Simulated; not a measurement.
Relaxed-ion elastic tensor of NaCuO2 in space group C2/m (No. 12; Na on 2c, Cu on 2a, O on 4i) in GPa (Voigt order), r²SCAN (plane waves, PAW); density 4.32 g/cm³, 11.38 Å³ per atom.

```
 77.4   30.6   42.5    0.0  -13.4    0.0
 30.6    330   61.2    0.0   -8.2    0.0
 42.5   61.2    159    0.0  -28.6    0.0
  0.0    0.0    0.0   52.0    0.0  -21.1
-13.4   -8.2  -28.6    0.0   24.8    0.0
  0.0    0.0    0.0  -21.1    0.0   23.7
```

### Question
Is the crystal mechanically stable?

### Answer
Yes: the smallest eigenvalue of C is 12.5 GPa.

### Question
Work out the Voigt, Reuss and Hill averages.

### Answer
K_V = 92.8, K_R = 55.3, K_H = 74.0; G_V = 48.9, G_R = 26.0, G_H = 37.4 GPa.

### Question
Give Young's modulus, Poisson's ratio, Pugh's ratio and the universal anisotropy index.

### Answer
E = 9KG/(3K + G) = 96.1 GPa; ν = 0.28; K/G = 1.98 (ductile by the Pugh limit of 1.75); A_U = 5G_V/G_R + K_V/K_R − 6 = 5.09.

### Question
Estimate the sound speeds and the Debye temperature.

### Answer
v_l = √((K + 4G/3)/ρ) = 5350 m/s, v_t = √(G/ρ) = 2940 m/s, mean 3280 m/s; Θ = (h/k)(3n/4πV)^(1/3) v_m = 434 K.

### Question
How much does each axis shrink under pressure?

### Answer
Linear compressibilities β_i = Σ_j S_ij (j = 1 to 3): x 12, y 1.3, z 4.8 per TPa.

The workflow started from a Materials Project entry (that database holds measured and hypothetical structures alike); the Crystallography Open Database files this formula in space group No. 12, but the cells were not matched. Its standing as an ambient phase is unchecked. Symmetry was held in the r²SCAN relaxation; of distortions, only those at the zone centre were tested. The run is not spin-polarised. No Hubbard U is applied.

Potentials: the later of the program's two PAW sets.
